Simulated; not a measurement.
**All-electron DFT: CaY**

This is CaY placed on the sites of the CsCl structure (a generated, not necessarily known, phase), then sheared and rattled, expanded.

Computed with a development build, DFT, PBE, all-electron PAW datasets generated for the cell (no frozen core), scalar-relativistic valence, Dirac core shells, point nucleus. Sampling: 2×2×2 (shift 0.5, 0.5, 0.5 mesh steps) mesh with 0.15 eV Fermi–Dirac smearing (a coarse mesh, not converged over the zone). In metals such a mesh can move stress, forces and moments by their own size. The run is spin-unpolarised. Thinly bonded d atoms may carry moments, which this run forbids.

```xyz
2
Lattice="4.3425 -0.0704 0.0505 -0.0704 4.5959 -0.0520 0.0505 -0.0520 4.5344" Properties=species:S:1:pos:R:3 pbc="T T T"
Y     0.9275    3.2138    1.9738
Ca    3.0942    5.4734    4.4404
```

Forces in eV/Å:
```
Y1   -0.008  0.054  0.276
Ca2   0.008 -0.054 -0.276
```

Stress (GPa; xx, yy, zz, yz, xz, xy; compression positive): -3.79, -3.03, -3.24, 0.25, -0.13, 0.26.

```
Pressure      : -3.35 GPa
Largest force : 0.282 eV/Å
```
